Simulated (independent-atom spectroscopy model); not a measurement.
# ZrTi₂Ga₄: X-ray fluorescence

Material: ZrTi₂Ga₄, density 6.679 g/cm³ (from a DFT-relaxed cell). Calculated with the Sherman equation for a thick sample under monochromatic light: primary fluorescence only, ideal detector. Only a fixed set of main lines is modelled (Kα, Kβ; from Sc Lℓ, Lη, Lα, Lβ1-4,6,15, Lγ1-3; from Gd Mα and Mβ, which are rough), and Siegbahn partners within 80 eV are merged at their weighted mean. Lines under 1 keV or 0.3 % are left out.

Conditions: 17.479 keV photons, incidence 30°, take-off 60° from the surface.

| energy (keV) | assignment | relative intensity | depth (μm) |
| --- | --- | --- | --- |
| 4.509 | Ti Kα1,2 | 2.3 | 3.3 |
| 4.932 | Ti Kβ1,3 | 0.36 | 4.0 |
| 9.243 | Ga Kα1,2 | 100.0 | 9.0 |
| 10.263 | Ga Kβ1,3 | 16.0 | 10 |

The depth is the 1/e sampling depth of each line in this geometry.

No peak is listed for Zr: its lines are not excited, lie outside the range or fall under the cut.
